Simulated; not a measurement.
LiI (rock salt), relaxed and computed with several functionals (plane waves, PAW). Much of their spread follows the volume that each gives.

| functional | V (Å³/atom) | B₀ by P(V) fit (GPa) |
|---|---|---|
| LDA | 24.44 | 25.7 |
| PBE | 27.26 | ? |
| HSE06 | 26.82 | 20.6 |
| PBEsol | 25.70 | 22.6 |
| r²SCAN | 27.25 | 20.8 |

Problem. Fit a straight line to ln B₀ against ln V and predict the withheld value.

Solution. Least squares on the 4 shown rows: ln B₀ = -2.06 × ln V + (9.820), with a scatter of 2 %. For PBE this gives 20.3. The run itself gave 19.8, below the line by slightly more than the scatter.

All cells were relaxed under the symmetry of their starts (and spin orders); stability against distortions was not tested throughout. Scalar-relativistic: spin–orbit coupling is off unless named, which matters more the heavier the elements.

Potentials: the later of the program's two PAW sets.

The program is a plane-wave DFT code.
